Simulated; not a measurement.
Ge2Sb2Te5:
```
CELL_PARAMETERS angstrom
      2.10738     1.21670    17.20882
     -2.10738     1.21670    17.20882
      0.00000    -2.43339    17.20882
ATOMIC_POSITIONS crystal
  Te 0.00000 0.00000 0.00000
  Ge 0.69976 0.69976 0.69976
  Te 0.39876 0.39876 0.39876
  Sb 0.10436 0.10436 0.10436
  Te 0.80456 0.80456 0.80456
  Te 0.19544 0.19544 0.19544
  Sb 0.89564 0.89564 0.89564
  Te 0.60124 0.60124 0.60124
  Ge 0.30024 0.30024 0.30024
```

Relaxed with PBE+D3(BJ). Special points in fractions of this cell's reciprocal vectors: Γ (0.000, 0.000, 0.000); T (0.500, 0.500, 0.500); H2 (0.830, 0.170, 0.500); H0 (0.500, -0.170, 0.170); L (0.500, 0.000, 0.000); S0 (0.335, -0.335, 0.000); S2 (0.665, 0.000, 0.335); F (0.500, 0.000, 0.500).

Question: List the band energies nearest the valence-band maximum at these points for plane-wave PAW PBE+D3(BJ).

Answer: In eV from the valence-band maximum; about four levels below and three above (degenerate sets whole), none deeper than 8.9 eV; points with the same levels are listed once.

| k | below | above |
|---|---|---|
| Γ | -1.36 -1.36 -1.08 -0.84 0.00 | 0.30 0.30 0.34 |
| T | -1.46 -1.46 -1.43 -0.63 -0.17 | 0.35 0.35 0.58 |
| H2 | -2.09 -1.44 -1.07 -0.83 | 0.71 0.97 1.52 |
| L | -1.65 -1.49 -1.46 -1.17 | 0.45 0.53 0.76 |
| S0 | -2.10 -1.32 -1.21 -0.80 | 0.67 1.08 1.33 |
| F | -2.16 -2.09 -1.65 -0.68 | 0.24 0.89 1.28 |

Space group R-3m. The start of the workflow was typed in or built on a structure type; neither database checked (COD, Materials Project) lists it. It is not the phase usual at ambient conditions (space group No. 164). The PBE+D3(BJ) relaxation kept the symmetry of its start; whether a distortion lowers the energy is not shown. Spin–orbit coupling is left out wherever it is not named.

Potentials: the earlier of the program's two PAW sets.
